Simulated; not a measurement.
BeSnN$_{2}$ in space group R-3m (No. 166; Sn on 3b, Be on 3a, N on 6c) under volume change, plane-wave PAW PBEsol, shape and atoms relaxed at each volume.

```tsv
V (Å³/atom)	E − E(relaxed) (meV/atom)	P (GPa)	gap on the k-mesh (eV)
11.217	56.0	17.55	1.94
11.587	23.5	10.76	1.73
11.956	5.6	4.95	1.53
12.326	0.0	0.00	1.33
12.696	5.0	-4.22	1.14
13.066	19.0	-7.80	0.96
13.436	40.5	-10.82	0.78
```

Q: What does a third-order Birch–Murnaghan fit give for V₀, B₀ and B′?

A: V₀ = 12.33 Å³/atom, B₀ = 152 GPa, B′ = 4.3.

Q: How does the gap respond to pressure near equilibrium?

A: dE_g/d ln V ≈ -6.4 eV, so dE_g/dP = −(dE_g/d ln V)/B₀ ≈ 42 meV/GPa (for the gap sampled on this mesh).

The start of the workflow was typed in or built on a structure type; neither database checked (COD, Materials Project) lists it. Its standing as an ambient phase is unchecked. Symmetry was held in the PBEsol relaxation; whether a distortion lowers the energy is not shown. Spin–orbit coupling is left out wherever it is not named.

Potentials: the later of the program's two PAW sets.
